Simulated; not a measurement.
BaZrO$_{3}$:
```yaml
crystal:
  lattice:
    - [-2.97274, 2.97274, 4.20599]
    - [2.97274, -2.97274, 4.20599]
    - [2.97274, 2.97274, -4.20599]
  atoms:
    - { symbol: Ba, position: [0.75000, 0.25000, 0.50000] }
    - { symbol: Ba, position: [0.25000, 0.75000, 0.50000] }
    - { symbol: Zr, position: [0.00000, 0.00000, 0.00000] }
    - { symbol: Zr, position: [0.50000, 0.50000, 0.00000] }
    - { symbol: O, position: [0.75000, 0.75000, 0.00000] }
    - { symbol: O, position: [0.25000, 0.25000, 0.00000] }
    - { symbol: O, position: [0.24285, 0.74285, 0.98571] }
    - { symbol: O, position: [0.75715, 0.25715, 0.01429] }
    - { symbol: O, position: [0.74285, 0.75715, 0.50000] }
    - { symbol: O, position: [0.25715, 0.24285, 0.50000] }
```

Tensor components refer to the Cartesian frame of this cell.

### Question
Give the high-frequency dielectric tensor and the Born effective charge tensors of the independent atoms from DFPT, plane-wave PAW r²SCAN.

### Answer

ε∞:
```
4.48  0.00  0.00
0.00  4.48  0.00
0.00  0.00  4.49
```
Z* of atom 1 (Ba), rows: field, columns: displacement, in e:
```
2.71  0.00  0.00
0.00  2.71  0.00
0.00  0.00  2.72
```
Z* of atom 3 (Zr), rows: field, columns: displacement, in e:
```
 6.01   0.04   0.00
-0.04   6.01   0.00
 0.00   0.00   6.01
```
Z* of atom 5 (O), rows: field, columns: displacement, in e:
```
-2.00   0.00   0.00
 0.00  -2.00   0.00
 0.00   0.00  -4.73
```
Z* of atom 7 (O), rows: field, columns: displacement, in e:
```
-3.36   1.37   0.00
 1.37  -3.36   0.00
 0.00   0.00  -2.00
```

Static charges for comparison (Bader): Ba1 +1.58, Zr3 +2.64, O5 -1.41, O7 -1.41 e. Born charges measure polarisation by displacement and can exceed these by far.

Space group I4/mcm (nearly cubic perovskite). The cell lies within 0.15 Å of space group Pm-3m (cubic perovskite), so the lower symmetry may be a remainder of the relaxation. Symmetry was held in the r²SCAN relaxation. No spin polarisation was allowed. Scalar-relativistic: spin–orbit coupling is off unless named, which matters more the heavier the elements.

Potentials: the later of the program's two PAW sets.
